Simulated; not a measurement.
Input:

Input:
```yaml
crystal:
  lattice:
    - [4.1467918083, 0.0, 0.0]
    - [0.0, 4.1188854893, 0.0]
    - [-1.4840475261, 0.0, 5.770333357]
  atoms:
    - { symbol: Rb, position: [0.1743148318, 0.25, 0.2898849092] }
    - { symbol: Rb, position: [0.8256851682, 0.75, 0.7101150908] }
    - { symbol: H, position: [0.4748458292, 0.25, 0.92193968] }
    - { symbol: H, position: [0.5251541708, 0.75, 0.07806032] }
    - { symbol: O, position: [0.325523413, 0.25, 0.7672354044] }
    - { symbol: O, position: [0.674476587, 0.75, 0.2327645956] }
kpoints:
  mp_grid: { grid: [7, 7, 5] }
hamiltonian:
  xc: pbesol
  pseudopotentials: { kind: paw }
scf:
  occupations: { method: fixed }
elastic: { mode: relaxed_ion, stencil: two_point, amplitude: 0.005, f_tol: 0.0005 }
```

Output (shortened):

```
Pseudopotential: Rb, paw, valence charge 9
Pseudopotential: H, paw, valence charge 1
Pseudopotential: O, paw, valence charge 6
Functional definition: PBEsol
Crystal: 6 atoms, lattice volume = 98.558 Å³
Basis set: ecut = 420 eV, 1923 PW (Γ), exchange–correlation on 60×60×90 points (8 copies of the dense FFT grid, shifted against one another)
Bands: 22, of which v1, the nominal top of the filled ones, is band 16 counted from 1 (15 counted from 0)
Symmetry: 4 space group operations
Space group: P21/m (ITA 11), of the structure as read, at distance tolerance 4.6e-5 Å
k-points: 72 of 245
SCF 1 converged in 11 iterations: F = -7589.719507 eV  dr2 = 4.61e-14
Crystal: 6 atoms, lattice volume = 98.065 Å³
Basis set: ecut = 420 eV, 1915 PW (Γ), exchange–correlation on 60×60×90 points (8 copies of the dense FFT grid, shifted against one another)
SCF 2 converged in 11 iterations: F = -7589.719082 eV  dr2 = 3.13e-14
relax step   1: F+E_penalty+E_count = -7589.71908249 eV  Δ(F+E_penalty+E_count) = +0.000e0 eV  max|allowed force component| = 2.946e-2 eV/Å  Δτ_max = 0.0000 Å  (11 SCF iters, accepted)
Crystal: 6 atoms, lattice volume = 98.065 Å³
SCF 3 converged in 10 iterations: F = -7589.719018 eV  dr2 = 2.56e-14
relax step   2: F+E_penalty+E_count = -7589.71901841 eV  Δ(F+E_penalty+E_count) = +6.408e-5 eV  max|allowed force component| = 2.018e-2 eV/Å  Δτ_max = 0.0107 Å  (10 SCF iters, rejected (line search))
Crystal: 6 atoms, lattice volume = 98.065 Å³
SCF 4 converged in 10 iterations: F = -7589.719141 eV  dr2 = 1.26e-14
relax step   3: F+E_penalty+E_count = -7589.71914084 eV  Δ(F+E_penalty+E_count) = -5.835e-5 eV  max|allowed force component| = 4.941e-3 eV/Å  Δτ_max = 0.0052 Å  (10 SCF iters, accepted)
Crystal: 6 atoms, lattice volume = 98.065 Å³
SCF 5 converged in 8 iterations: F = -7589.719142 eV  dr2 = 2.73e-14
relax step   4: F+E_penalty+E_count = -7589.71914179 eV  Δ(F+E_penalty+E_count) = -9.475e-7 eV  max|allowed force component| = 3.177e-4 eV/Å  Δτ_max = 0.0003 Å  (8 SCF iters, accepted)
Crystal: 6 atoms, lattice volume = 98.065 Å³
SCF 6 converged in 10 iterations: F = -7589.719142 eV  dr2 = 1.26e-14
Crystal: 6 atoms, lattice volume = 99.051 Å³
Basis set: ecut = 420 eV, 1929 PW (Γ), exchange–correlation on 60×60×90 points (8 copies of the dense FFT grid, shifted against one another)
SCF 7 converged in 11 iterations: F = -7589.719113 eV  dr2 = 3.71e-14
relax step   1: F+E_penalty+E_count = -7589.71911306 eV  Δ(F+E_penalty+E_count) = +0.000e0 eV  max|allowed force component| = 2.942e-2 eV/Å  Δτ_max = 0.0000 Å  (11 SCF iters, accepted)
Crystal: 6 atoms, lattice volume = 99.051 Å³
SCF 8 converged in 10 iterations: F = -7589.719171 eV  dr2 = 7.41e-15
relax step   2: F+E_penalty+E_count = -7589.71917079 eV  Δ(F+E_penalty+E_count) = -5.774e-5 eV  max|allowed force component| = 8.519e-4 eV/Å  Δτ_max = 0.0052 Å  (10 SCF iters, accepted)
Crystal: 6 atoms, lattice volume = 99.051 Å³
SCF 9 converged in 8 iterations: F = -7589.719171 eV  dr2 = 5.42e-15
relax step   3: F+E_penalty+E_count = -7589.71917086 eV  Δ(F+E_penalty+E_count) = -6.803e-8 eV  max|allowed force component| = 3.064e-4 eV/Å  Δτ_max = 0.0001 Å  (8 SCF iters, accepted)
Crystal: 6 atoms, lattice volume = 99.051 Å³
SCF 10 converged in 10 iterations: F = -7589.719171 eV  dr2 = 1.41e-14
Crystal: 6 atoms, lattice volume = 98.065 Å³
SCF 11 converged in 11 iterations: F = -7589.719108 eV  dr2 = 3.47e-14
[...]
SCF 51 converged in 11 iterations: F = -7589.719312 eV  dr2 = 1.60e-14
relax step   1: F+E_penalty+E_count = -7589.71931162 eV  Δ(F+E_penalty+E_count) = +0.000e0 eV  max|allowed force component| = 7.889e-2 eV/Å  Δτ_max = 0.0000 Å  (11 SCF iters, accepted)
Crystal: 6 atoms, lattice volume = 98.558 Å³
SCF 52 converged in 9 iterations: F = -7589.719483 eV  dr2 = 8.85e-14
relax step   2: F+E_penalty+E_count = -7589.71948340 eV  Δ(F+E_penalty+E_count) = -1.718e-4 eV  max|allowed force component| = 1.258e-3 eV/Å  Δτ_max = 0.0040 Å  (9 SCF iters, accepted)
Crystal: 6 atoms, lattice volume = 98.558 Å³
SCF 53 converged in 9 iterations: F = -7589.719486 eV  dr2 = 2.47e-14
relax step   3: F+E_penalty+E_count = -7589.71948569 eV  Δ(F+E_penalty+E_count) = -2.291e-6 eV  max|allowed force component| = 1.230e-3 eV/Å  Δτ_max = 0.0019 Å  (9 SCF iters, accepted)
Crystal: 6 atoms, lattice volume = 98.558 Å³
SCF 54 converged in 8 iterations: F = -7589.719486 eV  dr2 = 4.50e-14
relax step   4: F+E_penalty+E_count = -7589.71948581 eV  Δ(F+E_penalty+E_count) = -1.184e-7 eV  max|allowed force component| = 3.167e-4 eV/Å  Δτ_max = 0.0003 Å  (8 SCF iters, accepted)
Crystal: 6 atoms, lattice volume = 98.558 Å³
SCF 55 converged in 10 iterations: F = -7589.719486 eV  dr2 = 1.04e-14
Crystal: 6 atoms, lattice volume = 98.558 Å³
SCF 56 converged in 11 iterations: F = -7589.719353 eV  dr2 = 6.45e-15
relax step   1: F+E_penalty+E_count = -7589.71935346 eV  Δ(F+E_penalty+E_count) = +0.000e0 eV  max|allowed force component| = 2.859e-3 eV/Å  Δτ_max = 0.0000 Å  (11 SCF iters, accepted)
Crystal: 6 atoms, lattice volume = 98.558 Å³
SCF 57 converged in 9 iterations: F = -7589.719352 eV  dr2 = 3.14e-14
relax step   2: F+E_penalty+E_count = -7589.71935187 eV  Δ(F+E_penalty+E_count) = +1.596e-6 eV  max|allowed force component| = 3.068e-3 eV/Å  Δτ_max = 0.0024 Å  (9 SCF iters, rejected (line search))
Crystal: 6 atoms, lattice volume = 98.558 Å³
SCF 58 converged in 9 iterations: F = -7589.719359 eV  dr2 = 1.31e-14
relax step   3: F+E_penalty+E_count = -7589.71935850 eV  Δ(F+E_penalty+E_count) = -5.038e-6 eV  max|allowed force component| = 4.465e-4 eV/Å  Δτ_max = 0.0011 Å  (9 SCF iters, accepted)
Crystal: 6 atoms, lattice volume = 98.558 Å³
SCF 59 converged in 10 iterations: F = -7589.719359 eV  dr2 = 1.40e-14
Crystal: 6 atoms, lattice volume = 98.558 Å³
SCF 60 converged in 11 iterations: F = -7589.719353 eV  dr2 = 1.17e-14
relax step   1: F+E_penalty+E_count = -7589.71935346 eV  Δ(F+E_penalty+E_count) = +0.000e0 eV  max|allowed force component| = 2.859e-3 eV/Å  Δτ_max = 0.0000 Å  (11 SCF iters, accepted)
Crystal: 6 atoms, lattice volume = 98.558 Å³
SCF 61 converged in 8 iterations: F = -7589.719359 eV  dr2 = 5.52e-14
relax step   2: F+E_penalty+E_count = -7589.71935880 eV  Δ(F+E_penalty+E_count) = -5.332e-6 eV  max|allowed force component| = 2.579e-4 eV/Å  Δτ_max = 0.0013 Å  (8 SCF iters, accepted)
Crystal: 6 atoms, lattice volume = 98.558 Å³
SCF 62 converged in 10 iterations: F = -7589.719359 eV  dr2 = 5.62e-15
SCF converged after 11 iterations
Free energy (F): -7589.719507 eV
Harris-Foulkes:  -7589.719507 eV  (|F-HF|=9.09e-13)
Internal energy: -7589.719507 eV  (E = F + TS)
E sigma→0 (E₀):  -7589.719507 eV
Fermi energy:    3.368648 eV
--- Per-component energies (eV) ---
  E_band       = -186.792408
  E_kinetic    = 764.351566
  E_local      = -1840.199469  (includes V_loc(G=0)·N_el)
  E_nonlocal   = 449.590253
  E_hartree    = 536.349635
  E_xc         = -423.441753
  E_vxc        = -484.478925  (∫ρ·V_xc dr)
  E_paw        = -5444.099353  (= ΣΔE_a)
  E_vpaw       = -148.757497  (= ΣTr[D̂ρ^β])
  E_aug_tail   = 0.002389  (compensation charges beyond the density's cutoff)
  E_ewald      = -1632.590693
  E_core_change = 0.317917  (= ΣΔE_core)
  E_smearing   =  0.000000  (= −TS)
  E_closure    =  0.000000  (closes the sum)
  Σ components = -7589.719507   (vs F -7589.719507, Δ=0.00e0)
--- Forces (eV/Å), atoms counted from 1 ---
  atom   1  Rb     0.00000630     0.00000000     0.00000917
  atom   2  Rb    -0.00000630     0.00000000    -0.00000917
  atom   3  H      0.00001345     0.00000000     0.00000635
  atom   4  H     -0.00001345     0.00000000    -0.00000635
  atom   5  O      0.00004510     0.00000000     0.00005707
  atom   6  O     -0.00004510     0.00000000    -0.00005707
  max |Σ_I F_I| component: 0.00e0 eV/Å
--- Stress (GPa, compression-positive) ---
        0.004295       0.000000      -0.007595
        0.000000       0.000545       0.000000
       -0.007595       0.000000      -0.003021
  P = ⅓ Tr σ = 0.0006 GPa (0.006 kbar)
--- Band table (eV; the first three rows and the last of 72) ---
  k-point 0: bands = ["-21.5483", "-21.4018", "-13.4332", "-13.2161", "-6.2611", "-5.6794", "-5.6275", "-5.4233", "-5.3361", "-5.2992", "-0.6980", "-0.3655", "3.0212", "3.0328", "3.2340", "3.3059", "6.5752", "8.5753", "10.4039", "10.9317", "10.9459", "11.4065"]
  k-point 1: bands = ["-21.5379", "-21.4119", "-13.4549", "-13.2076", "-6.1437", "-5.6535", "-5.6469", "-5.4151", "-5.3537", "-5.3272", "-0.8452", "-0.3886", "2.9803", "3.0124", "3.1947", "3.3340", "6.9744", "8.6746", "10.0355", "10.3371", "11.2413", "11.5425"]
  k-point 2: bands = ["-21.5160", "-21.4331", "-13.4867", "-13.1971", "-5.8943", "-5.6586", "-5.5981", "-5.5231", "-5.3859", "-5.3354", "-1.0862", "-0.4215", "2.9249", "3.0238", "3.1025", "3.3686", "7.8673", "8.8431", "9.1582", "9.9068", "11.3860", "12.1040"]
  k-point 71: bands = ["-21.4365", "-21.4241", "-13.3629", "-13.3006", "-6.0683", "-6.0017", "-5.7761", "-5.6526", "-5.5966", "-5.5673", "-0.7044", "-0.5439", "2.9126", "2.9713", "3.0557", "3.0975", "8.7651", "8.9028", "10.6111", "11.1310", "11.1779", "11.8080"]
--- Elastic constants: 6 strain directions × 2 members + reference (group order 4) ---
  dense FFT box of the reference and of every strained cell: 30×30×45
  strains applied: 11, 22, 33, 23, 13, 12; error gains …
  C = ∂σ_k/∂η_j (tension-positive GPa; Voigt order 11 22 33 23 13 12):
        43.164     18.170     10.091      0.000     -0.135      0.000
        18.144     37.402      7.137      0.000     -2.615      0.000
        10.080      7.138     27.795      0.000      1.699      0.000
         0.000      0.000      0.000     -0.069      0.000     -0.583
        -0.133     -2.654      1.746      0.000      6.809      0.000
         0.000      0.000      0.000     -0.597      0.000     20.012
  reference stress σ⁰ (GPa):     -0.004     -0.001      0.003      0.000      0.008      0.000
  moduli (Voigt/Reuss/Hill, GPa): K = 19.90/18.35/19.13   G = 10.22/-0.44/4.89   E = 13.51   ν = 0.382
  mechanically stable: NO (min eigenvalue of sym C = -0.09 GPa)
  strain η (Voigt 11):  stress-route row diagonal C_11 = 43.16 GPa, energy-path curvature d²(F+E_count+ΔE)/dδ²/Ω₀ = 43.41 GPa
         δ    σ_11 (GPa)             F (eV)   n_scf  n_hpsi   n_pw
    -5.000e-3      -0.2227       -7589.7191418      10   29650   1933   relax 4 steps, max|allowed force component| 3.18e-4 eV/Å
     5.000e-3       0.2090       -7589.7191709      10   29621   1952   relax 3 steps, max|allowed force component| 3.06e-4 eV/Å
  strain η (Voigt 22):  stress-route row diagonal C_22 = 37.40 GPa, energy-path curvature d²(F+E_count+ΔE)/dδ²/Ω₀ = 37.24 GPa
         δ    σ_22 (GPa)             F (eV)   n_scf  n_hpsi   n_pw
    -5.000e-3      -0.1897       -7589.7191583      10   29691   1933   relax 6 steps, max|allowed force component| 1.48e-4 eV/Å
     5.000e-3       0.1844       -7589.7192359      10   29637   1951   relax 3 steps, max|allowed force component| 2.66e-4 eV/Å
  strain η (Voigt 33):  stress-route row diagonal C_33 = 27.79 GPa, energy-path curvature d²(F+E_count+ΔE)/dδ²/Ω₀ = 27.90 GPa
         δ    σ_33 (GPa)             F (eV)   n_scf  n_hpsi   n_pw
    -5.000e-3      -0.1423       -7589.7192793      10   29648   1932   relax 5 steps, max|allowed force component| 3.57e-4 eV/Å
     5.000e-3       0.1356       -7589.7192756      10   29717   1949   relax 5 steps, max|allowed force component| 3.83e-4 eV/Å
  strain η (Voigt 23):  stress-route row diagonal C_44 = -0.07 GPa, energy-path curvature d²(F+E_count+ΔE)/dδ²/Ω₀ = -0.03 GPa
         δ    σ_23 (GPa)             F (eV)   n_scf  n_hpsi   n_pw
    -5.000e-3       0.0003       -7589.7194984      10   50706   1941   relax 4 steps, max|allowed force component| 4.63e-4 eV/Å
     5.000e-3      -0.0004       -7589.7194984      10   50635   1941   relax 4 steps, max|allowed force component| 3.93e-4 eV/Å
  strain η (Voigt 13):  stress-route row diagonal C_55 = 6.81 GPa, energy-path curvature d²(F+E_count+ΔE)/dδ²/Ω₀ = 6.85 GPa
         δ    σ_13 (GPa)             F (eV)   n_scf  n_hpsi   n_pw
    -5.000e-3      -0.0253       -7589.7194610      10   29710   1939   relax 6 steps, max|allowed force component| 8.18e-5 eV/Å
     5.000e-3       0.0428       -7589.7194858      10   29670   1941   relax 4 steps, max|allowed force component| 3.17e-4 eV/Å
  strain η (Voigt 12):  stress-route row diagonal C_66 = 20.01 GPa, energy-path curvature d²(F+E_count+ΔE)/dδ²/Ω₀ = 20.01 GPa
         δ    σ_12 (GPa)             F (eV)   n_scf  n_hpsi   n_pw
    -5.000e-3      -0.1001       -7589.7193585      10   50502   1941   relax 3 steps, max|allowed force component| 4.47e-4 eV/Å
     5.000e-3       0.1000       -7589.7193588      10   50645   1941   relax 2 steps, max|allowed force component| 2.58e-4 eV/Å
```

Cost: roughly 7 core-minutes on shared cores.

Space group P2_1/m. The workflow started from a Materials Project entry (that database holds measured and hypothetical structures alike); the Crystallography Open Database copy checked does not list it. Whether it is the stable phase at ambient conditions was not checked. The cell was relaxed with PBEsol under the symmetry of its start; its stability against distortions is not shown here. Spin–orbit coupling is left out wherever it is not named.

Potentials: the later of the program's two PAW sets.

The program is a plane-wave DFT code.
